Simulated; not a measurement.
Unnamed-code input:

Unnamed-code input:
```yaml
crystal:
  lattice:
    - [3.0536847225, 0.0, 0.0]
    - [0.0, 9.8531316518, 0.0]
    - [0.0, 0.0, 9.0585193626]
  atoms:
    - { symbol: Mg, position: [0.8808685126, 0.1521371089, 0.25] }
    - { symbol: Mg, position: [0.1191314874, 0.8478628911, 0.75] }
    - { symbol: Mg, position: [0.8808685126, 0.3478628911, 0.75] }
    - { symbol: Mg, position: [0.1191314874, 0.6521371089, 0.25] }
    - { symbol: Cu, position: [0.3505264742, 0.3852194777, 0.069599774] }
    - { symbol: Cu, position: [0.6494735258, 0.6147805223, 0.930400226] }
    - { symbol: Cu, position: [0.6494735258, 0.6147805223, 0.569599774] }
    - { symbol: Cu, position: [0.3505264742, 0.3852194777, 0.430400226] }
    - { symbol: Cu, position: [0.3505264742, 0.1147805223, 0.930400226] }
    - { symbol: Cu, position: [0.6494735258, 0.8852194777, 0.069599774] }
    - { symbol: Cu, position: [0.6494735258, 0.8852194777, 0.430400226] }
    - { symbol: Cu, position: [0.3505264742, 0.1147805223, 0.569599774] }
    - { symbol: O, position: [0.6302302912, 0.5447150254, 0.3831708691] }
    - { symbol: O, position: [0.3697697088, 0.4552849746, 0.6168291309] }
    - { symbol: O, position: [0.3697697088, 0.4552849746, 0.8831708691] }
    - { symbol: O, position: [0.6302302912, 0.5447150254, 0.1168291309] }
    - { symbol: O, position: [0.6302302912, 0.9552849746, 0.6168291309] }
    - { symbol: O, position: [0.3697697088, 0.0447150254, 0.3831708691] }
    - { symbol: O, position: [0.3697697088, 0.0447150254, 0.1168291309] }
    - { symbol: O, position: [0.6302302912, 0.9552849746, 0.8831708691] }
    - { symbol: O, position: [0.0021593144, 0.25, 0.5] }
    - { symbol: O, position: [0.9978406856, 0.75, 0.5] }
    - { symbol: O, position: [0.9978406856, 0.75, 0.0] }
    - { symbol: O, position: [0.0021593144, 0.25, 0.0] }
    - { symbol: O, position: [0.3763627968, 0.2004771029, 0.75] }
    - { symbol: O, position: [0.6236372032, 0.7995228971, 0.25] }
    - { symbol: O, position: [0.3763627968, 0.2995228971, 0.25] }
    - { symbol: O, position: [0.6236372032, 0.7004771029, 0.75] }
kpoints:
  mp_grid: { grid: [9, 3, 3] }
hamiltonian:
  xc: r2scan
  pseudopotentials: { kind: paw }
scf:
  occupations: { method: gaussian, width: 0.01 }
relax:
  f_tol: 0.01
  max_steps: 60
  cell: { stress_tol: 0.03 }
output: { eigenvalues: true }
```

Output (shortened):

```
Relaxation: its limit of steps is 60 (relax.max_steps)
Pseudopotentials: kind: paw
Pseudopotential: Mg, paw, valence charge 10
Pseudopotential: Cu, paw, valence charge 19
Pseudopotential: O, paw, valence charge 6
Functional definition: r2SCAN
Crystal: 28 atoms, lattice volume = 272.556 Å³
Basis set: ecut = 500 eV, 6941 PW (Γ), exchange–correlation on 96×288×288 points (64 copies of the dense FFT grid, shifted against one another)
Bands: 173, of which v1, the nominal top of the filled ones, is band 144 counted from 1 (143 counted from 0)
Symmetry: 8 space group operations
Space group: Pbcm (ITA 57), of the structure as read, at distance tolerance 6.5e-5 Å
k-points: 20 of 81
PAW frozen core: Mg, regenerated for the run's functional
PAW frozen core: Cu, regenerated for the run's functional
PAW frozen core: O, regenerated for the run's functional
Initial wavefunctions: pseudopotential atomic-orbital guess
Eigensolver: davidson
Functional: x = r2scan, c = r2scan; τ floored in thin density (d = 2e-4 eV/Å³)
all-band conjugate gradients solve this SCF's bands
SCF 1 converged in 11 iterations: F = -69847.214866 eV  dr2 = 1.57e-8
relax step   1: F+E_penalty+E_count = -69847.21486601 eV  Δ(F+E_penalty+E_count) = +0.000e0 eV  max|allowed force component| = 1.837e-3 eV/Å  Δτ_max = 0.0000 Å  P = +0.003 GPa  Ω = 272.556 Å³  (11 SCF iters, dr2 threshold 1.00e-7 eV, accepted)
Crystal: 28 atoms, lattice volume = 272.556 Å³
Initial density: handed on by an earlier stage of this run
Initial wavefunctions: pseudopotential atomic-orbital guess (no wavefunctions were taken with the density)
SCF 2 converged in 7 iterations: F = -69847.214866 eV  dr2 = 4.06e-12
relax step   2: F+E_penalty+E_count = -69847.21486602 eV  Δ(F+E_penalty+E_count) = -6.883e-9 eV  max|allowed force component| = 1.858e-3 eV/Å  Δτ_max = 0.0000 Å  P = +0.003 GPa  Ω = 272.556 Å³  stress off target by 1.53e-2 GPa  SCF on the basis re-selected at …
SCF converged after 7 iterations
Free energy (F): -69847.214866 eV
Harris-Foulkes:  -69847.214866 eV  (|F-HF|=1.46e-11)
Internal energy: -69847.214866 eV  (E = F + TS)
E sigma→0 (E₀):  -69847.214866 eV
Fermi energy:    9.348516 eV
--- Per-component energies (eV) ---
  E_band       = -5389.881189
  E_kinetic    = 5493.101901
  E_local      = -49839.895519  (includes V_loc(G=0)·N_el)
  E_nonlocal   = 4209.071259
  E_hartree    = 20949.963338
  E_xc         = -1959.030801
  E_vxc        = -2851.852512  (∫ρ·V_xc dr)
  E_paw        = -17062.558757  (= ΣΔE_a)
  E_vpaw       = -4489.799113  (= ΣTr[D̂ρ^β])
  E_aug_tail   = 0.017327  (compensation charges beyond the density's cutoff)
  E_vtau       = 189.548827  (kinetic-family band-sum trace: ∫τ·v_τ [+ j·A + Jᵃ·Aᵃ] dr)
  E_ewald      = -31634.858862
  E_core_change = -3.024751  (= ΣΔE_core)
  E_smearing   =  0.000000  (= −TS)
  E_closure    =  0.000000  (closes the sum)
  Σ components = -69847.214866   (vs F -69847.214866, Δ=0.00e0)
--- Forces (eV/Å), atoms counted from 1 ---
  atom   1  Mg    -0.00103740     0.00011521     0.00000000
  atom   2  Mg     0.00103740    -0.00011521     0.00000000
  atom   3  Mg    -0.00103740    -0.00011521     0.00000000
  atom   4  Mg     0.00103740     0.00011521     0.00000000
  atom   5  Cu    -0.00035349    -0.00177128    -0.00151771
  atom   6  Cu     0.00035349     0.00177128     0.00151771
  atom   7  Cu     0.00035349     0.00177128    -0.00151771
  atom   8  Cu    -0.00035349    -0.00177128     0.00151771
  atom   9  Cu    -0.00035349     0.00177128     0.00151771
  atom  10  Cu     0.00035349    -0.00177128    -0.00151771
  atom  11  Cu     0.00035349    -0.00177128     0.00151771
  atom  12  Cu    -0.00035349     0.00177128    -0.00151771
  atom  13  O      0.00014579    -0.00063391    -0.00005982
  atom  14  O     -0.00014579     0.00063391     0.00005982
  atom  15  O     -0.00014579     0.00063391    -0.00005982
  atom  16  O      0.00014579    -0.00063391     0.00005982
  atom  17  O      0.00014579     0.00063391     0.00005982
  atom  18  O     -0.00014579    -0.00063391    -0.00005982
  atom  19  O     -0.00014579    -0.00063391     0.00005982
  atom  20  O      0.00014579     0.00063391    -0.00005982
  atom  21  O      0.00050579     0.00000000     0.00000000
  atom  22  O     -0.00050579     0.00000000     0.00000000
  atom  23  O     -0.00050579     0.00000000     0.00000000
  atom  24  O      0.00050579     0.00000000     0.00000000
  atom  25  O      0.00008982    -0.00185769     0.00000000
  atom  26  O     -0.00008982     0.00185769     0.00000000
  atom  27  O      0.00008982     0.00185769     0.00000000
  atom  28  O     -0.00008982    -0.00185769     0.00000000
  max |Σ_I F_I| component: 1.52e-18 eV/Å
--- Stress (GPa, compression-positive) ---
       -0.015324       0.000000       0.000000
        0.000000       0.011028       0.000000
        0.000000       0.000000       0.013181
  P = ⅓ Tr σ = 0.0030 GPa (0.030 kbar)
  The stress holds the Pulay correction. Without it, at fixed plane waves, as pw.x and ABINIT print it: P = -0.1230 GPa
  The stress includes an estimate of the error left by incomplete SCF convergence (largest component 0.0000 GPa).
--- Band table (eV; the first three rows and the last of 20) ---
  k-point 0: bands = ["-107.6109", "-107.6108", "-107.6106", "-107.6106", "-107.6100", "-107.6100", "-107.6097", "-107.6097", "-66.8537", "-66.8537", "-66.8537", "-66.8537", "-63.7416", "-63.7414", "-63.7385", "-63.7383", "-63.7299", "-63.7299", "-63.7262", …
  k-point 1: bands = ["-107.6109", "-107.6108", "-107.6106", "-107.6106", "-107.6100", "-107.6100", "-107.6097", "-107.6097", "-66.8537", "-66.8537", "-66.8537", "-66.8537", "-63.7416", "-63.7415", "-63.7384", "-63.7383", "-63.7299", "-63.7299", "-63.7262", …
  k-point 2: bands = ["-107.6108", "-107.6108", "-107.6107", "-107.6106", "-107.6099", "-107.6099", "-107.6098", "-107.6097", "-66.8537", "-66.8537", "-66.8537", "-66.8537", "-63.7410", "-63.7408", "-63.7395", "-63.7393", "-63.7288", "-63.7287", "-63.7270", …
  k-point 19: bands = ["-107.6106", "-107.6105", "-107.6104", "-107.6104", "-107.6097", "-107.6097", "-107.6096", "-107.6096", "-66.8519", "-66.8519", "-66.8519", "-66.8519", "-63.7416", "-63.7415", "-63.7400", "-63.7399", "-63.7296", "-63.7296", "-63.7278", …
  band table: 173 of 173 bands, residual norms ≤ 1.0e-3 eV
--- Relaxed structure (1 steps of the walk, 1 accepted, 1 SCFs on fresh bases) ---
  F+E_penalty+E_count = -69847.21486602 eV   max|allowed force component| = 1.858e-3 eV/Å   (the final SCF, on the basis selected at the relaxed cell)
to start a new deck from the relaxed geometry:
  cell:  # Å, volume = 272.5560 Å³
    - [3.0536847225, 0.0, 0.0]
    - [0.0, 9.8531316518, 0.0]
    - [0.0, 0.0, 9.0585193626]
  atoms:
    - { symbol: Mg, position: [0.8808685126, 0.1521371089, 0.25] }
    - { symbol: Mg, position: [0.1191314874, 0.8478628911, 0.7499999999999999] }
    - { symbol: Mg, position: [0.8808685126, 0.34786289109999996, 0.7499999999999999] }
    - { symbol: Mg, position: [0.1191314874, 0.6521371089, 0.25] }
    - { symbol: Cu, position: [0.3505264742, 0.3852194776999999, 0.069599774] }
    - { symbol: Cu, position: [0.6494735257999998, 0.6147805222999999, 0.9304002259999999] }
    - { symbol: Cu, position: [0.6494735257999998, 0.6147805222999999, 0.569599774] }
    - { symbol: Cu, position: [0.3505264742, 0.3852194776999999, 0.430400226] }
    - { symbol: Cu, position: [0.3505264742, 0.11478052229999999, 0.9304002259999999] }
    - { symbol: Cu, position: [0.6494735257999998, 0.8852194777, 0.069599774] }
    - { symbol: Cu, position: [0.6494735257999998, 0.8852194777, 0.430400226] }
    - { symbol: Cu, position: [0.3505264742, 0.11478052229999999, 0.569599774] }
    - { symbol: O, position: [0.6302302911999998, 0.5447150254, 0.3831708691] }
    - { symbol: O, position: [0.3697697088, 0.4552849746, 0.6168291309] }
    - { symbol: O, position: [0.3697697088, 0.4552849746, 0.8831708691] }
    - { symbol: O, position: [0.6302302911999998, 0.5447150254, 0.1168291309] }
    - { symbol: O, position: [0.6302302911999998, 0.9552849746, 0.6168291309] }
    - { symbol: O, position: [0.3697697088, 0.0447150254, 0.3831708691] }
    - { symbol: O, position: [0.3697697088, 0.0447150254, 0.1168291309] }
    - { symbol: O, position: [0.6302302911999998, 0.9552849746, 0.8831708691] }
    - { symbol: O, position: [0.0021593144, 0.24999999999999997, 0.5] }
    - { symbol: O, position: [0.9978406856, 0.75, 0.5] }
    - { symbol: O, position: [0.9978406856, 0.75, 0.0] }
    - { symbol: O, position: [0.0021593144, 0.24999999999999997, 0.0] }
    - { symbol: O, position: [0.3763627968, 0.2004771029, 0.7499999999999999] }
    - { symbol: O, position: [0.6236372032, 0.7995228970999999, 0.25] }
    - { symbol: O, position: [0.3763627968, 0.2995228971, 0.25] }
    - { symbol: O, position: [0.6236372032, 0.7004771029, 0.7499999999999999] }
```

Cost: around 2.9 core-minutes (rough) on shared cores.

The workflow started from a Materials Project entry (that database holds measured and hypothetical structures alike); the Crystallography Open Database copy checked does not list it. Its standing as an ambient phase is unchecked. Symmetry was held in the r²SCAN relaxation; whether a distortion lowers the energy is not shown. No spin polarisation was allowed. No Hubbard U is applied.

Potentials: the later of the program's two PAW sets.

The unnamed code is a plane-wave DFT program.
